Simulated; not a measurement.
A run. Input:

Input:
```yaml
crystal:
  lattice:
    - [3.5400000306, 0.0, 0.0]
    - [-1.7700000153, 3.0657299559, 0.0]
    - [0.0, 0.0, 5.5578]
  atoms:
    - { symbol: Tm, position: [0.3333333333, 0.6666666667, 0.75], spin: 2.0 }
    - { symbol: Tm, position: [0.6666666667, 0.3333333333, 0.25], spin: 2.0 }
kpoints:
  mp_grid: { grid: [11, 11, 6] }
basis: { xc_grid: 2 }
hamiltonian:
  xc: lda
  pseudopotentials: { kind: paw }
magnetization: { spin_polarized: true }
scf:
  occupations: { method: gaussian, width: 0.1 }
relax:
  f_tol: 0.02
  max_steps: 150
  cell: {}
output: { eigenvalues: true, populations: true }
```

Output (shortened):

```
Tm: projections on atomic orbitals take those of the free atom [Kr 4d10] 4f13 5s2 5p6 5d0 6s2, of charge +0.00 (hamiltonian.pseudopotentials.projection_atoms) …
Pseudopotential: Tm, paw, valence charge 23
Functional definition: SPW92
Crystal: 2 atoms, lattice volume = 60.317 Å³
Basis set: ecut = 420 eV, 1153 PW (Γ), exchange–correlation on 48×48×80 points (8 copies of the dense FFT grid, shifted against one another)
Bands: 30, of which v1, the nominal top of the filled ones, is band 23 counted from 1 (22 counted from 0)
Symmetry: 24 space group operations
Space group: P63/mmc (ITA 194), of the structure as read, at distance tolerance 3.9e-5 Å
k-points: 64 of 726
Starting moments: Σ|m| = 4 μB on 2 of 2 sites
Mixer restart at iter 1: flushing history
spin=Collinear: Kerker preconditioning applied to the charge; magnetization (m = ρ↑ − ρ↓) channel mixes plain (no charge-response kernel on spin).
Mixer restart at iter 3: flushing history
SCF 1 converged in 17 iterations: F = -25364.452664 eV  dr2 = 1.99e-10
relax step   1: F+E_penalty+E_count = -25364.45266354 eV  Δ(F+E_penalty+E_count) = +0.000e0 eV  max|allowed force component| = 1.966e-17 eV/Å  Δτ_max = 0.0000 Å  P = -1.361 GPa  Ω = 60.317 Å³  (17 SCF iters, dr2 threshold 1.00e-7 eV, accepted)
Crystal: 2 atoms, lattice volume = 58.300 Å³
Basis set: ecut = 420 eV, 1105 PW (Γ), exchange–correlation on 48×48×80 points (8 copies of the dense FFT grid, shifted against one another)
Starting moments: Σ|m| = 4 μB on 2 of 2 sites; this step starts from the density that it was given
spin=Collinear: Kerker preconditioning applied to the charge; magnetization (m = ρ↑ − ρ↓) channel mixes plain (no charge-response kernel on spin).
SCF 2 converged in 10 iterations: F = -25364.478496 eV  dr2 = 2.15e-8
relax step   2: F+E_penalty+E_count = -25364.47849646 eV  Δ(F+E_penalty+E_count) = -2.583e-2 eV  max|allowed force component| = 1.735e-17 eV/Å  Δτ_max = 0.0000 Å  P = -0.656 GPa  Ω = 58.300 Å³  energy of the carried Pulay correction = +7.084e-4 eV  (10 SCF …
Crystal: 2 atoms, lattice volume = 56.493 Å³
Basis set: ecut = 420 eV, 1099 PW (Γ), exchange–correlation on 48×48×80 points (8 copies of the dense FFT grid, shifted against one another)
spin=Collinear: Kerker preconditioning applied to the charge; magnetization (m = ρ↑ − ρ↓) channel mixes plain (no charge-response kernel on spin).
SCF 3 converged in 9 iterations: F = -25364.484625 eV  dr2 = 1.86e-7
relax step   3: F+E_penalty+E_count = -25364.48462517 eV  Δ(F+E_penalty+E_count) = -6.129e-3 eV  max|allowed force component| = 9.252e-18 eV/Å  Δτ_max = 0.0000 Å  P = +0.152 GPa  Ω = 56.493 Å³  energy of the carried Pulay correction = +1.380e-3 eV  (9 SCF …
Crystal: 2 atoms, lattice volume = 56.782 Å³
spin=Collinear: Kerker preconditioning applied to the charge; magnetization (m = ρ↑ − ρ↓) channel mixes plain (no charge-response kernel on spin).
SCF 4 converged in 9 iterations: F = -25364.484826 eV  dr2 = 4.34e-8
relax step   4: F+E_penalty+E_count = -25364.48482555 eV  Δ(F+E_penalty+E_count) = -2.004e-4 eV  max|allowed force component| = 1.503e-17 eV/Å  Δτ_max = 0.0000 Å  P = +0.007 GPa  Ω = 56.782 Å³  energy of the carried Pulay correction = +1.271e-3 eV  (9 SCF …
Crystal: 2 atoms, lattice volume = 56.782 Å³
spin=Collinear: Kerker preconditioning applied to the charge; magnetization (m = ρ↑ − ρ↓) channel mixes plain (no charge-response kernel on spin).
SCF 5 converged in 13 iterations: F = -25364.483725 eV  dr2 = 1.21e-11
relax step   5: F+E_penalty+E_count = -25364.48372519 eV  Δ(F+E_penalty+E_count) = +1.100e-3 eV  max|allowed force component| = 1.503e-17 eV/Å  Δτ_max = 0.0000 Å  P = -0.010 GPa  Ω = 56.782 Å³  stress off target by 1.90e-2 GPa  SCF on the basis re-selected at …
the relaxation's final electronic state is not compared with the one that a single-point calculation of its input finds at the relaxed geometry …
SCF converged after 13 iterations
Magnetization: 2.2104 μB (24.1052 up, 21.8948 down)
Absolute magnetization: 2.6079 μB (∫|ρ↑−ρ↓|, with the PAW one-centre terms)
Spin contamination: 0.1453 ħ² per cell (⟨S²⟩ above its minimum at these occupations)
Per-site moments (μB) at R_I (Å): [(1.1631201759505603, 1.4084945211827216), (1.1631201759505598, 1.4084945211827216)]
Free energy (F): -25364.483725 eV
Harris-Foulkes:  -25364.483725 eV  (|F-HF|=2.18e-11)
Internal energy: -25364.339693 eV  (E = F + TS)
E sigma→0 (E₀):  -25364.411709 eV
Entropy (-TS):   -0.144032 eV (-72.016 meV/atom)
Fermi energy:    13.001435 eV
--- Per-component energies (eV) ---
  E_band       = 97.390503
  E_kinetic    = 713.979976
  E_local      = -11823.256752  (includes V_loc(G=0)·N_el)
  E_nonlocal   = 2998.484287
  E_hartree    = 4956.181083
  E_xc         = -331.907823
  E_vxc        = -393.364696  (∫ρ·V_xc dr)
  E_paw        = -14670.235510  (= ΣΔE_a)
  E_vpaw       = -1310.813990  (= ΣTr[D̂ρ^β])
  E_aug_tail   = 0.000001  (compensation charges beyond the density's cutoff)
  E_ewald      = -7211.640503
  E_core_change = 4.055548  (= ΣΔE_core)
  E_smearing   = -0.144032  (= −TS)
  E_closure    = 0.000000  (closes the sum)
  Σ components = -25364.483725   (vs F -25364.483725, Δ=0.00e0)
--- Forces (eV/Å), atoms counted from 1 ---
  atom   1  Tm     0.00000000     0.00000000     0.00000000
  atom   2  Tm     0.00000000     0.00000000     0.00000000
  max |Σ_I F_I| component: 0.00e0 eV/Å
--- Stress (GPa, compression-positive) ---
       -0.005162       0.000000       0.000000
        0.000000      -0.005162       0.000000
        0.000000       0.000000      -0.019006
  P = ⅓ Tr σ = -0.0098 GPa (-0.098 kbar)
--- Band table (eV; the first three rows and the last of 128) ---
  k-point 0 ↑: bands = ["-37.1007", "-37.0449", "-10.7782", "-10.0939", "-10.0939", "-9.9993", "-9.9952", "-9.9952", "7.6425", "10.9761", "11.7686", "11.7876", "11.8174", "11.8946", "11.8978", "11.8978", "11.9330", "11.9330", "12.0468", "12.0468", "12.1239", …
  k-point 1 ↑: bands = ["-37.0970", "-37.0487", "-10.7297", "-10.0873", "-10.0873", "-10.0556", "-10.0019", "-10.0019", "7.8522", "10.7846", "11.7584", "11.7947", "11.8035", "11.8910", "11.8970", "11.8970", "11.9268", "11.9268", "12.0571", "12.0571", …
  k-point 2 ↑: bands = ["-37.0868", "-37.0590", "-10.5947", "-10.2060", "-10.0694", "-10.0694", "-10.0201", "-10.0201", "8.4421", "10.1729", "11.7486", "11.7609", "11.8297", "11.8783", "11.8972", "11.8972", "11.9137", "11.9137", "12.0819", "12.0819", …
  k-point 63 ↓: bands = ["-36.5533", "-36.5533", "-10.3411", "-10.3411", "-10.1383", "-10.1383", "-9.8163", "-9.8163", "12.3453", "12.3453", "12.6815", "12.6815", "12.7866", "12.7866", "12.8229", "12.8229", "12.8401", "12.8401", "12.9301", "12.9301", …
--- Relaxed structure (4 steps of the walk, 4 accepted, 1 SCFs on fresh bases) ---
  F+E_penalty+E_count = -25364.48372519 eV   max|allowed force component| = 1.503e-17 eV/Å   (the final SCF, on the basis selected at the relaxed cell)
  cell:  # Å, volume = 56.7818 Å³
    - [3.4145321725641735, 0.0, 0.0]
    - [-1.7072660862820868, 2.9570716034798448, 0.0]
    - [0.0, 0.0, 5.623620694691761]
  atoms:
    - { symbol: Tm, position: [0.33333333333333326, 0.6666666666666665, 0.75] }
    - { symbol: Tm, position: [0.6666666666666665, 0.33333333333333326, 0.24999999999999997] }
--- Löwdin populations: 2 sites ---
  site symbol       q [e]    m [muB]
     0     Tm     22.9884     1.1050
     1     Tm     22.9884     1.1050
  spilling = 0.000505 (of n_electrons = 46.000000)
```

Space group P6_3/mmc (hcp (Mg type)). The cell was relaxed with LDA under the symmetry of its start. The runs shown start from the moments given; the last run of the workflow is ferromagnetic, chosen from 2 collinear starts compared on coarse meshes (ties went to the first, and starts can fall back to one state), not a proven ground state. Textbook magnetic order: modulated, then ferrimagnetic on cooling. The 4f shell is in the valence, and the state reached may lie above the lowest one. The program gave a warning on the electronic state, which may not be the lowest. No Hubbard U is applied, and plain LDA puts spin-down 4f bands at the Fermi level; the relaxed cell and the small moment rest on this itinerant 4f state, whereas the 4f electrons of real thulium are localized. Spin–orbit coupling is left out wherever it is not named.

Potentials: the later of the program's two PAW sets.

The program is a plane-wave DFT code.
